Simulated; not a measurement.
SnC (CsCl type, Pm-3m) under volume change, DFT-PBEsol with PAW potentials, scaled uniformly.

```csv
V (Å³/atom),E − E(relaxed) (meV/atom),P (GPa)
12.992,45.1,12.28
13.421,___,___
13.849,4.6,3.51
14.277,0.0,-0.01
14.705,___,___
15.134,16.1,-5.67
15.562,34.1,-7.68
```

**Question.** Complete the blanks.

**Answer.** 
- 13.421, E − E(relaxed) (meV/atom): 19.1
- 13.421, P (GPa): 7.42
- 14.705, E − E(relaxed) (meV/atom): 4.3
- 14.705, P (GPa): -3.11

**Question.** What does a third-order Birch–Murnaghan fit give for V₀, B₀ and B′?

**Answer.** V₀ = 14.27 Å³/atom, B₀ = 107 GPa, B′ = 4.2.

The cell is a constructed one: a structure type filled with these elements; neither database checked (COD, Materials Project) lists it. Its standing as an ambient phase is unchecked. The PBEsol relaxation kept the symmetry of its start. At this level the phase is dynamically unstable (imaginary phonons). Scalar-relativistic: spin–orbit coupling is off unless named, which matters more the heavier the elements.

Potentials: the earlier of the program's two PAW sets. The files were generated under PBE; for other functionals the program regenerates the frozen cores, and for LDA and PBEsol the local potential too.
